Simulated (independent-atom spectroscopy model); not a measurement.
**Electron backscattering and penetration of HfGaCo**

Material: HfGaCo, density 11.371 g/cm³ (from a DFT-relaxed cell). Monte Carlo simulation with 6000 electron tracks, free-atom Dirac elastic cross sections and the Joy-Luo stopping power; no straggling, secondaries or channelling.

Input settings:

```yaml
task: "sem"
elements: ["Hf", "Ga", "Co"]
counts: [1, 1, 1]
density: 11.371   # g/cm^3
beam_energy: [3, 20, 50]   # keV
tilt: 0   # deg
```

Beam tilt 0° from the normal.

```tsv
beam (keV)	backscatter coefficient	mean exit energy / beam energy	depth holding 99 % of tracks (nm)	median deposition depth (nm)	radius holding 90 % of exits (nm)
3	0.37	0.72	49	14	22
20	0.40	0.74	850	250	440
50	0.42	0.74	3700	1100	2100
```

Run: 2.2 s of CPU time on 1 thread of Intel(R) Xeon(R) Processor @ 2.60GHz (shared host), peak memory 0.87 GiB.
